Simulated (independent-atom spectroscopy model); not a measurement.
Model calculation of the angle-resolved photoelectron peak ratio of a uniform film on a substrate, with effective attenuation lengths from TPP-2M inelastic mean free paths (nominal band gaps) corrected for elastic scattering by the single-scattering albedo, Dirac-Hartree-Slater cross sections, magic-angle geometry in the dipole approximation. Angles are from the surface normal. Film CdTe (5.71 g/cm³) on InP (4.81 g/cm³), photon energy 1486.7 eV, peaks Te 3d5/2 (film) and In 3d5/2 (substrate).

Attenuation lengths: 1.54 nm for the film peak in the film, 1.72 nm for the substrate peak in the film and 1.98 nm in the substrate.

**Question.** The model is R = R∞·[1 − exp(−d/(L_f cos θ))]/exp(−d/(L_s cos θ)), with L_f and L_s the lengths of the film and substrate peaks in the film, and R∞ = 0.7616 the ratio of the two bulk signals. How thick is the film?

```csv
emission angle (°),film/substrate ratio
0,0.348
10,0.354
20,0.374
30,0.412
40,0.478
45,0.528
50,0.595
55,0.689
```

**Answer.** d = 0.60 nm. At normal emission 1 − exp(−d/L_f) = 0.322 and exp(−d/L_s) = 0.705, which gives R ≈ 0.348.
